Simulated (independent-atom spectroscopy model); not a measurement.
## Electron backscattering and penetration of Sr₃ZnPtO₆

Material: Sr₃ZnPtO₆, density 6.63 g/cm³ (from a DFT-relaxed cell). Simulated by single-scattering Monte Carlo in a thick homogeneous target (6000 tracks per energy, so values carry statistical noise): Dirac partial-wave elastic cross sections of free atoms and continuous slowing down by the Joy-Luo formula, without straggling or secondary electrons. Tracks are followed down to 3 % of the beam energy or 100 eV, whichever is larger.

Input settings:

```yaml
task: "sem"
elements: ["Sr", "Zn", "Pt", "O"]
counts: [3, 1, 1, 6]
density: 6.63   # g/cm^3
beam_energy: [5, 20, 25]   # keV
tilt: 30   # deg
```

Beam tilt 30° from the normal.

```tsv
beam (keV)	backscatter coefficient	mean exit energy / beam energy	depth holding 99 % of tracks (nm)	median deposition depth (nm)	radius holding 90 % of exits (nm)
5	0.38	0.72	160	44	84
20	0.39	0.73	1400	400	770
25	0.40	0.73	2000	590	1100
```

Run: 1.6 s of CPU time on 1 thread of Intel(R) Xeon(R) Processor @ 2.60GHz (shared host), peak memory 0.87 GiB.
